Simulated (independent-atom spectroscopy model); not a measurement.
# Angle-resolved photoemission from 1.7 nm AlAs on InP

Simulated: angle-resolved photoelectron peak ratio of a uniform film on a substrate, with effective attenuation lengths from TPP-2M inelastic mean free paths (nominal band gaps) corrected for elastic scattering by the single-scattering albedo, Dirac-Hartree-Slater cross sections, magic-angle geometry in the dipole approximation. Angles are from the surface normal. Film AlAs (3.53 g/cm³) on InP (4.81 g/cm³), photon energy 1253.6 eV, peaks As 3p3/2 (film) and In 3d5/2 (substrate).

Attenuation lengths: 2.23 nm for the film peak in the film, 1.71 nm for the substrate peak in the film and 1.61 nm in the substrate.

The ratio is R = R∞·[1 − exp(−d/(L_f cos θ))]/exp(−d/(L_s cos θ)), with L_f and L_s the first two lengths and R∞ = 0.2703 the ratio of the bulk signals, which holds the third.

| emission angle (°) | film/substrate ratio |
| --- | --- |
| 0 | 0.390 |
| 10 | 0.400 |
| 20 | 0.433 |
| 30 | 0.499 |
| 40 | 0.625 |
| 45 | 0.729 |
| 50 | 0.883 |
| 55 | 1.13 |
